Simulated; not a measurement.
How much do the gradients of La2In8Rh depend on the method?

Cell: a refined structure from the COD, ions relaxed with PBE at fixed cell.

```cif
data_La2In8Rh
_symmetry_space_group_name_H-M 'P4/mmm'
_symmetry_Int_Tables_number 123
_cell_length_a 4.6980
_cell_length_b 4.6980
_cell_length_c 12.3440
_cell_angle_alpha 90.000
_cell_angle_beta 90.000
_cell_angle_gamma 90.000
loop_
_atom_site_label
_atom_site_type_symbol
_atom_site_symmetry_multiplicity
_atom_site_Wyckoff_symbol
_atom_site_fract_x
_atom_site_fract_y
_atom_site_fract_z
La La 2 g 0.0000 0.0000 0.3065
In3 In 2 e 0.5000 0.0000 0.5000
In5 In 4 i 0.5000 0.0000 0.1195
In9 In 2 h 0.5000 0.5000 0.3079
Rh Rh 1 a 0.0000 0.0000 0.0000
```

One atom of each set is listed.

First run. Computed with an electronic-structure code: DFT, PBE, plane waves and PAW, scalar-relativistic, 420 eV cutoff, Γ-centred 7×7×3 k-points, Fermi–Dirac smearing 0.05 eV.

| site | V_zz (10²¹ V/m²) | η |
| --- | --- | --- |
| La | -0.45 | 0.00 |
| In3 | 11.65 | 0.10 |
| In5 | 20.6 | 0.37 |
| In9 | 9.01 | 0.00 |
| Rh | -1.55 | 0.00 |

Second run. The same atoms and settings, except that the functional is r2SCAN and the cutoff is 500 eV.

Problem. What does the second run give?

Solution. 

```csv
site,V_zz,η,change of V_zz
La,-0.47,0.00,-0.02
In3,12.22,0.12,+0.57
In5,21.3,0.35,+0.70
In9,9.24,0.00,+0.23
Rh,-1.67,0.00,-0.12
```

The largest change of V_zz is on In5, from 20.6 to 21.3. In per cent, |V_zz| changes by +3 to +5 on In (all sites that start above 2).

With no gap above 0.1 eV, as in a metal, the gradients can converge slowly in k. Without spin–orbit coupling (the program notes it for In, La and Rh) the gradients can shift by some per cent, and by up to a factor of two, as the program warns. With these PAW files V_zz is typically within 2 to 3 % of all-electron values, but misses above 10 % occur on Rh.

Cost: of two timed runs behind this (inputs of 11 atoms), the shorter needed 91 s of wall time and the longer 1.7 min, on one thread of Arm Neoverse V2. Launch command: `dft run input.yaml --threads 1 --pin off --max-ram 3072MiB --backend cpu --events-out ev --progress --plain --runs-dir out`. The hosts were shared, and the program was a development build.
